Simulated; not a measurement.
One crystal and one scan (scan of one atom of the cell) at two levels, PBE (plane waves to 420 eV, PAW, scalar-relativistic) and r2SCAN (plane waves to 500 eV, PAW, scalar-relativistic), each from its own relaxed cell and on its own mesh.

The crystal is TaC (rock salt); one C atom of a 4-atom cell moves by s along Cartesian [111], with its periodic images.

E stands for the smeared free energy. Spin-orbit coupling is left out, though Ta is heavy. TaC is run without spin polarisation. TaC was relaxed with its symmetry unable to fall. With partly filled bands, energies and forces of such displacements shift with the k mesh and the smearing. Both scans cover s from -0.220 to 0.220 Å.

```tsv
quantity	run 1	run 2
Lattice constant a (Å)	4.462	4.476
Energy at s = 0.220 Å (meV/cell)	347	340
Force along the line at s = -0.220 Å (eV/Å)	3.096	3.032
Force constant k = d²E/ds² at s = 0 (finite differences) (eV/Å²)	14.68	14.44
```

Question: Which run is which level?

Answer: Run 2 is PBE, run 1 is r2SCAN. PBE gives the higher value for: lattice constant a. PBE gives the lower value for: energy at s = 0.220 Å; force along the line at s = -0.220 Å; force constant k = d²E/ds² at s = 0. Both give the same symmetry of the curve: even: the same for both signs. Neither level is exact: the differences show how much the result hangs on the functional.

(For displaced atoms, the force is minus the slope of the energy, and its curvature is a force constant, which sets phonon frequencies.)
